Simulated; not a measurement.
## antiCdI2-structured Ac2Te

Computed with an electronic-structure code (plane waves, PAW, 600 eV cutoff): PBE, scalar-relativistic, no spin polarisation, 10×10×6 k-mesh, Gaussian smearing of 0.05 eV. The datasets are the program's generated set soft_2.

```
CELL_PARAMETERS angstrom
4.36114 0.00000 0.00000
-2.18057 3.77685 0.00000
0.00000 0.00000 7.82044
ATOMIC_POSITIONS crystal
Ac 0.33333 0.66667 0.28755
Ac 0.66667 0.33333 0.71245
Te 0.00000 0.00000 0.00000
```

The cell came from substitution into a structure type; whether the compound takes it is for experiment to say.

The cell has space group P-3m1 (read at 0.01 Å). In it the stress is 0.00, 0.00, 0.06, 0.00, 0.00, 0.00 GPa and the largest force component 0.010 eV/Å. Each change below starts from this cell, without further relaxation. Stress is in GPa, positive in compression, in the order xx, yy, zz, yz, xz, xy; energies are counted from the cell above and are free energies with the smearing's entropy, which match forces and stress in a metal.

One atom was moved along a Cartesian axis, and these forces appeared. Which atom, and about how far?
```
atom  Fx (eV/Å)      Fy      Fz
 Ac1      0.000  -0.100   0.014
 Ac2      0.000   0.019  -0.009
 Te3      0.000   0.082  -0.004
```

Atom 1 (Ac) is moved by 0.05 Å along y; the energy changes by 2.5 meV per cell.

What happens when atom 2 (Ac) is moved by 0.12 Å along z?

The energy changes by 27.7 meV per cell, and the force on it along the shift is -0.453 eV/Å (−F/u = 3.77 eV/Å²). Stress: 0.53, 0.53, 0.47, 0.00, 0.00, 0.00.
```
atom  Fx (eV/Å)     Fy      Fz
 Ac1      0.000  0.000   0.059
 Ac2      0.000  0.000  -0.453
 Te3      0.000  0.000   0.393
```

What stress follows from an engineering strain of 2 % in yy, atoms carried along?

-0.32, -1.07, -0.44, -0.23, 0.00, 0.00 GPa; the energy changes by 8.8 meV per cell.
| atom | Fx (eV/Å) | Fy | Fz |
| --- | --- | --- | --- |
| Ac1 | 0.000 | -0.011 | -0.052 |
| Ac2 | 0.000 | 0.011 | 0.052 |
| Te3 | 0.000 | 0.000 | 0.000 |
The change of the stress over the strain gives a clamped-atom stiffness of about 54 GPa for this component, a secant value that lies under the elastic constant in tension and over it in compression, by several per cent for each per cent of strain.
In a harmonic crystal the energy would rise by V(½Cε² − σ₀ε), with σ₀ the stress of the unstrained cell, = 8.7 meV, which matches.

 Spin–orbit coupling, which matters for such heavy elements, is left out.

Cost: 4 timed runs behind this (PBE single point; inputs of 3 atoms) took 59 s to 3.2 min of wall time each, on 2 threads of Arm Neoverse N1. Launch command: `dft run input.yaml --threads 2 --pin off --max-ram 3072MiB --backend cpu --events-out ev --progress --plain --runs-dir out`. The hosts were shared, and the program was a development build.
